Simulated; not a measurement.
The cell whose phonons are given is a generated cell of Rh: the first start was made by placing the elements on the sites of a structure type, and the end was not matched to a known phase here, so it may be hypothetical. Known forms of Rh include space group No. 225.

Phonons of a relaxed structure of Rh by density-functional perturbation theory (low response-accuracy setting, no LO–TO term) at Γ and zone-boundary points with q components 0 or ½ of the primitive reciprocal vectors. Level of theory: r2SCAN (plane waves to 500 eV, PAW, scalar-relativistic). Γ-centred k-mesh 20×20×18, Fermi–Dirac smearing 0.05 eV. The values are rounded to 5 cm⁻¹; in metals and narrow-gap cells they move by 10 % and more with mesh and smearing.

```
CELL_PARAMETERS angstrom
      2.61687     0.00000     0.00000
     -1.30843     2.26628     0.00000
      0.00000     0.00000     2.51979
ATOMIC_POSITIONS crystal
  Rh 0.00000 0.00000 0.00000
```

Space group P6/mmm (No. 191), AFLOW prototype A_hP1_191_a (A_f, as in Sn).

```json
[
 {"q": "Γ", "wavenumbers (cm⁻¹; i marks imaginary)": "0 (×3)"},
 {"q": "M (½, 0, 0)", "wavenumbers (cm⁻¹; i marks imaginary)": "40, 115, 200"},
 {"q": "A (0, 0, ½)", "wavenumbers (cm⁻¹; i marks imaginary)": "65i (×2), 175"},
 {"q": "L (½, 0, ½)", "wavenumbers (cm⁻¹; i marks imaginary)": "110, 140, 170"}
]
```

Q: What do these wavenumbers say about the structure?

A: It is dynamically unstable: imaginary modes at A (0, 0, ½) (65i cm⁻¹).

Q: The atoms are displaced along the most unstable mode at A (0, 0, ½) (one member of a degenerate set) (largest move 0.15 Å) and cell and atoms are relaxed. What results?

A: The pattern moves Rh by 1.00 (largest amplitude of each element, relative to the largest of all) and lowers the symmetry to Cmcm (No. 63) in a cell of 2 atoms. On relaxation it does not go back: it reaches P6₃/mmc (No. 194), hcp (Mg type), 0.46 eV/atom below the parent; volume -7.9 %.

Rh is taken in the hexagonal space group P6₃/mmc (No. 194), the hcp (Mg type) structure, Pearson symbol hP2. Cell: a = b = 2.702 Å, c = 4.355 Å, α = β = 90.00°, γ = 120.00°. Rh on 2d is coordinated by 12 Rh at 2.679–2.702 Å (anticuboctahedral). (Neighbours: up to the widest gap in distance over summed covalent radii, below 1.35, at either atom.)

No spin polarisation in the result.
